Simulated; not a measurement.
Calculated with an electronic-structure code: BaCrF6, settings compared

The command:

```bash
dft run input.yaml --threads 1 --pin off --max-ram 2560MiB --backend cpu --events-out ev --progress --plain --runs-dir out
```

input.yaml:

```yaml
crystal:
  lattice:
    - [3.566631, 2.071499, 2.51464]
    - [-3.639687, 2.259821, 2.4597]
    - [0.126564, -4.315452, 2.47306]
  atoms:
    - { symbol: Ba, position: [0.535469, 0.507975, 0.530203] }
    - { symbol: F, position: [0.244025, 0.875916, 0.265595] }
    - { symbol: F, position: [0.246003, 0.260246, 0.898063] }
    - { symbol: F, position: [0.905672, 0.255956, 0.251039] }
    - { symbol: F, position: [0.731771, 0.044422, 0.760089] }
    - { symbol: F, position: [0.078824, 0.723578, 0.739102] }
    - { symbol: F, position: [0.734574, 0.717671, 0.08589] }
    - { symbol: Cr, position: [0.986683, 0.999051, 0.990519], spin: -1.5 }
kpoints:
  mp_grid: { grid: [4, 4, 4], shift: [0.5, 0.5, 0.5] }
magnetization:
  spin_polarized: true
scf:
  occupations: { method: fermi_dirac }
hamiltonian:
  pseudopotentials: { kind: paw }
  xc: r2scan
basis:
  ecutwfc: 500
output:
  forces: true
  stress: true
  eigenvalues: true
  write_density: true
  write_potential: true
  elf: true
  volumetric_format: npy
```

Origin of the cell: a strained cell with displaced atoms, so it need not be a known compound.

The smearing width isn't typed, so it takes its default of 0.1 eV.

Output of this run (shortened):

```
Pseudopotentials: kind: paw
Pseudopotential: Ba, paw, valence charge 10, recommended cutoff 500 eV (meta_gga), Ba.paw
Pseudopotential: F, paw, valence charge 7, recommended cutoff 500 eV (meta_gga), F.paw
Pseudopotential: Cr, paw, valence charge 14, recommended cutoff 500 eV (meta_gga), Cr.paw
Functional definition: r2SCAN
  exchange = r2scan_x(k0 = k0, k1 = k1, a1 = a1)
  correlation = r2scan_c
Crystal: 8 atoms, lattice volume = 115.860 Å³
Basis set: ecut = 500 eV, 2927 PW (Γ), exchange–correlation on 144×160×160 points (64 copies of the dense FFT grid, shifted against one another)
Bands: 42, of which v1, the nominal top of the filled ones, is band 33 counted from 1 (32 counted from 0)
Symmetry: 1 space group operations
[… 13 lines left out …]
Initial density: superposition of atomic densities (chi_scale 0.1, normalization cell, long waves kept (reshape's long-wave potential 0.01 eV rms))
Starting moments: Σ|m| = 1.5 μB on 1 of 8 sites
Functional: x = r2scan, c = r2scan; τ floored in thin density (d = 2e-4 eV/Å³)
SCF iter   1: F=—  HF=-14216.215759 eV  Δρ=5.36e-2  dr2=6.60e0  dr2_τ=4.61e-2  dr2_m=6.66e-1  M=-2.000 μB ∫|m|=2.066 μB  defer=54
SCF iter   2: F=—  HF=-14215.295150 eV  Δρ=2.23e-2  dr2=2.77e0  dr2_τ=3.22e-2  dr2_m=3.32e-2  M=-2.000 μB ∫|m|=2.080 μB  defer=105  κ⁻¹=1.0e0(r=1)
SCF iter   3: F=—  HF=-14215.034100 eV  Δρ=1.43e-2  dr2=1.65e0  dr2_τ=6.15e-3  dr2_m=6.52e-3  M=-2.000 μB ∫|m|=2.111 μB  defer=105  κ⁻¹=4.2e-2(r=2)
SCF iter   4: F=—  HF=-14214.929741 eV  Δρ=9.05e-3  dr2=7.88e-1  dr2_τ=2.77e-3  dr2_m=1.64e-3  M=-2.000 μB ∫|m|=2.164 μB  defer=104  κ⁻¹=1.7e-2(r=3)
SCF iter   5: F=—  HF=-14214.558918 eV  Δρ=6.97e-3  dr2=1.54e-1  dr2_τ=3.12e-3  dr2_m=1.10e-2  M=-2.000 μB ∫|m|=2.219 μB  defer=210  κ⁻¹=3.4e-3(r=4)
[… 46 lines left out …]
SCF iter  52: F=-14214.681654 eV  HF=-14214.681653 eV  Δρ=4.59e-5  dr2=9.44e-7  dr2_τ=4.62e-8  dr2_m=6.02e-7  M=-2.000 μB ∫|m|=2.206 μB  defer=210  κ⁻¹=1.5e-5(r=8)
SCF iter  53: F=-14214.681656 eV  HF=-14214.681656 eV  Δρ=1.59e-5  dr2=2.00e-7  dr2_τ=8.58e-9  dr2_m=6.95e-8  M=-2.000 μB ∫|m|=2.206 μB  defer=210  κ⁻¹=8.6e-5(r=8)
SCF iter  54: F=-14214.681656 eV  HF=-14214.681656 eV  Δρ=9.22e-6  dr2=8.48e-8  dr2_τ=2.20e-9  dr2_m=6.38e-9  M=-2.000 μB ∫|m|=2.206 μB  defer=210  κ⁻¹=8.6e-5(r=8)
SCF iter  55: F=-14214.681656 eV  HF=-14214.681656 eV  Δρ=9.68e-6  dr2=6.86e-8  dr2_τ=2.27e-9  dr2_m=2.10e-8  M=-2.000 μB ∫|m|=2.206 μB  κ⁻¹=4.5e-5(r=8)
SCF iter  56: F=-14214.681657 eV  HF=-14214.681656 eV  Δρ=5.18e-6  dr2=2.54e-8  dr2_τ=6.55e-10  dr2_m=2.61e-9  M=-2.000 μB ∫|m|=2.206 μB
SCF 1 converged in 56 iterations: F = -14214.681657 eV  dr2 = 2.54e-8
at 3 of the mixer's solves, the last at iteration 35, it left a direction of its history that read negative out of its fit and stepped the other way along it
this state was not tested for a lower state beside it, because the mixer in use, unlike msr1, does not test its closes by its own steps (another_mixer; see scf.mixing.algorithm and scf.lower_state_search)
SCF converged after 56 iterations
Magnetization: -2.0000 μB (32.0000 up, 34.0000 down)
Absolute magnetization: 2.2152 μB (∫|ρ↑−ρ↓|, with the PAW one-centre terms)
Spin contamination: 0.0187 ħ² per cell (⟨S²⟩ above its minimum at these occupations)
Per-site moments (μB) at R_I (Å): [(-0.000479, 1.088244), (0.012559, 0.812645), (-0.043154, 0.768130), (-0.001108, 0.723345), (-0.014081, 0.684018), (0.002209, 0.744248), (-0.021007, 0.790370), (-1.487573, 0.684018)]
Free energy (F): -14214.681657 eV
Harris-Foulkes:  -14214.681656 eV  (|F-HF|=1.20e-8)
Internal energy: -14214.665736 eV  (E = F + TS)
E sigma→0 (E₀):  -14214.673696 eV
Entropy (-TS):   -0.015920 eV (-1.990 meV/atom)
Fermi energy:    4.460276 eV
--- Per-component energies (eV) ---
  E_band       = -674.725029
  E_kinetic    = 1753.370725
  E_local      = -6667.216223  (includes V_loc(G=0)·N_el)
  E_nonlocal   = 568.014653
  E_hartree    = 2666.341563
  E_xc         = -769.538750
  E_vxc        = -1043.573918  (∫ρ·V_xc dr)
  E_paw        = -7667.519361  (= ΣΔE_a)
  E_vpaw       = -689.052238  (= ΣTr[D̂ρ^β])
  E_aug_tail   = 0.006528  (compensation charges beyond the density's cutoff)
  E_vtau       = 71.041908  (kinetic-family band-sum trace: ∫τ·v_τ [+ j·A + Jᵃ·Aᵃ] dr)
  E_ewald      = -4097.734611
[… 8 lines left out …]
  atom   4  F     -0.416478    -0.569684     0.660752
  atom   5  F     -2.918933     1.760437    -2.278724
  atom   6  F      0.421867     0.300698    -0.109279
  atom   7  F     -0.309623     0.399590     0.035263
  atom   8  Cr     4.458438    -2.634842     2.533667
  max |Σ_I F_I| component: 1.42e-5 eV/Å
--- Stress (GPa, compression-positive) ---
        5.253117       2.182146       1.137664
        2.182092      -3.061640      -2.264675
        1.137745      -2.264905       2.170863
  P = ⅓ Tr σ = 1.4541 GPa (14.541 kbar)
```

The same input was run again with these changes:

1. `basis.ecutwfc` 500 → "250 eV"; `scf.n_extra_bands` default → 8; `scf.convergence.dr2_threshold` default → 1.0e-09
2. `hamiltonian.dispersion` default → d4
3. `crystal.symmetry` default → { detect: false }
4. `magnetization` { spin_polarized: true } → default; `crystal.atoms[0].spin` default → 2.0; `scf.max_iter` default → 75; typed moments: Ba1 2, Cr8 -1.5

```json
{"run": "base", "end": "converged", "SCF iterations": "56", "P (GPa)": "1.45", "max force component (eV/Å)": "4.458", "gap on mesh (eV)": "0.77", "moment (μB)": "2.00", "ΔE(σ→0) (meV/atom)": "0"}
{"run": "1", "end": "converged", "SCF iterations": "41", "P (GPa)": "1.87", "max force component (eV/Å)": "5.501", "gap on mesh (eV)": "–", "moment (μB)": "2.00", "ΔE(σ→0) (meV/atom)": "2278.52"}
{"run": "2", "end": "converged", "SCF iterations": "56", "P (GPa)": "0.95", "max force component (eV/Å)": "4.457", "gap on mesh (eV)": "0.77", "moment (μB)": "2.00", "ΔE(σ→0) (meV/atom)": "–"}
{"run": "3", "end": "converged", "SCF iterations": "56", "P (GPa)": "1.45", "max force component (eV/Å)": "4.458", "gap on mesh (eV)": "0.77", "moment (μB)": "2.00", "ΔE(σ→0) (meV/atom)": "0.00"}
{"run": "4", "end": "input refused", "SCF iterations": "0", "P (GPa)": "–", "max force component (eV/Å)": "–", "gap on mesh (eV)": "–", "moment (μB)": "–", "ΔE(σ→0) (meV/atom)": "–"}
```

Energies are compared only where functional, datasets, charge and starting cell are the same.

Not properties of the system: run 1 (too coarse or loose: `basis.ecutwfc` = "250 eV").

Caveats of the base run: one start, so the magnetic state may not be the lowest.

Run 1: the cutoff lies below the datasets' advice; the k mesh is coarse if the cell is a metal.

The base run took 6.2 min on 1 thread of Intel(R) Xeon(R) Platinum 8488C (Sapphire Rapids), on a shared host, peak memory 0.79 GiB, from the program's own first density.
